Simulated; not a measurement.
The cell whose phonons are given is a generated cell of Nb: the first start was made by placing the elements on the sites of a structure type, and the end was not matched to a known phase here, so it may be hypothetical. Known forms of Nb include space group No. 229.

Phonons of a relaxed structure of Nb by density-functional perturbation theory (low response-accuracy setting, no LO–TO term) at Γ and zone-boundary points with q components 0 or ½ of the primitive reciprocal vectors. Method: PBE (plane waves to 420 eV, PAW, scalar-relativistic). Γ-centred k-mesh 8×6×14, Fermi–Dirac smearing 0.05 eV. The values are rounded to 5 cm⁻¹; in metals and narrow-gap cells they move by 10 % and more with mesh and smearing.

```
Nb
1.0
    4.75312     0.00000     0.00000
    0.00000     8.33677     0.00000
    0.00000     0.00000     2.77262
Nb
6
Direct
  0.50000   0.50000   0.01515
  0.00000   0.00000   0.98485
  0.00000   0.67102   0.64297
  0.50000   0.17102   0.35703
  0.50000   0.82898   0.35703
  0.00000   0.32898   0.64297
```

Space group Pmmn (No. 59).

Are there soft modes? Where, and how strong?

Weak imaginary modes at Γ (50i cm⁻¹), Y (0, ½, 0) (40i cm⁻¹); so soft a mode may come from the coarse k-mesh, and no lower structure confirms it here.

Give the phonon wavenumbers.


| q | wavenumbers (cm⁻¹; i marks imaginary) |
|---|---|
| Γ | 50i, 0 (×3), 75 (×2), 80 (×2), 120, 125, 160 (×2), 170, 175, 180 (×2), 200 (×2) |
| X (½, 0, 0) | 50 (×2), 85 (×2), 90 (×2), 110 (×2), 125 (×2), 135 (×2), 145 (×2), 190 (×2), 195 (×2) |
| Y (0, ½, 0) | 40i (×2), 40 (×2), 80 (×2), 100 (×2), 125 (×2), 135 (×2), 170 (×2), 200 (×2), 205 (×2) |
| S (½, ½, 0) | 55 (×2), 85 (×4), 100 (×2), 105 (×2), 150 (×2), 160 (×2), 165 (×2), 205 (×2) |

No spin polarisation in the result.
